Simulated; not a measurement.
**From formation energies to a reaction energy: InSb2As3**

Theory: DFT PBE, scalar-relativistic, plane waves, PAW. Settings: cutoff 420 eV, Γ-centred meshes spaced at most about 0.3 Å⁻¹, and about 0.25 Å⁻¹ or finer for metals (2π included), Gaussian smearing. No spin polarisation.

Energies over the elements count from the elements' standard structures at the same level, with no fitted energy shifts.

All energies are static (0 K, no zero-point motion). Spin–orbit coupling, which can matter for Sb, is left out. The reference form of As is held partly by dispersion forces, which this level lacks.

A trial structure of InSb2As3 (reached from: LaGa2Pt3 type (P6/mmm); relaxed: space group P6/mmm (No. 191), a = 7.158 Å, c = 3.907 Å) has a formation energy of 0.359 eV/atom. At its composition the lowest mixture among the elements and 9 reference phases computed alike (others may be missing) consists of these:

| phase | source | ΔE_f (eV/atom) |
| --- | --- | --- |
| InAs (F-43m) | Materials Project | -0.244 |
| SbAs (R3m) | Materials Project | -0.010 |

Question: Write the balanced decomposition and find its energy per atom, per formula unit and per mole of formula units.

Answer: Balancing In, Sb and As gives InSb2As3 → InAs + 2 SbAs. The left side holds 6 atoms, and the products take 2/6 (InAs) and 4/6 (SbAs) of them. The mixture therefore lies at 2/6 × (-0.244) + 4/6 × (-0.010) = -0.088 eV/atom. The reaction energy is -0.088 − (0.359) = -0.447 eV/atom. Times 6 atoms that is -2.682 eV per InSb2As3, and times 96.485 it is -259 kJ per mole of InSb2As3. Decomposition is downhill, so the trial structure is unstable against this mixture.
